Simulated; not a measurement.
Problem. Each is relaxed and computed with PBE (plane waves, PAW). Which is the only metal?
(A) GeMo, P6/mmm (Mo on 3f, Ge on 1a, Ge on 2d)
(B) MoSe2, P6_3/mmc (Mo on 2c, Se on 4f)
(C) MoS2, R3m (Mo on 3a, S on 3a, S on 3a)
(D) GeS, P4/nmm (Ge on 2c, S on 2a)

Solution. A, GeMo, P6/mmm (Mo on 3f, Ge on 1a, Ge on 2d). GeMo: metal; GeS: gap 0.53 eV (indirect); MoS2: gap 1.45 eV (indirect); MoSe2: gap 1.42 eV. Constructed cells (a structure type filled with these elements, in neither database checked): GeMo, P6/mmm (Mo on 3f, Ge on 1a, Ge on 2d); GeS, P4/nmm (Ge on 2c, S on 2a). Relaxed far from the usual cell of the phase: MoSe2, P6_3/mmc (Mo on 2c, Se on 4f). Weakly bound layers, chains or molecules computed without a dispersion correction, so cells and soft constants are ill determined: GeS, P4/nmm (Ge on 2c, S on 2a); MoS2, R3m (Mo on 3a, S on 3a, S on 3a); MoSe2, P6_3/mmc (Mo on 2c, Se on 4f). All cells were relaxed under the symmetry of their starts (and spin orders); stability against distortions was not tested throughout. Rows with no word on spin ran without spin polarisation. Scalar-relativistic: spin–orbit coupling is off unless named, which matters more the heavier the elements.

Potentials: the later of the program's two PAW sets.
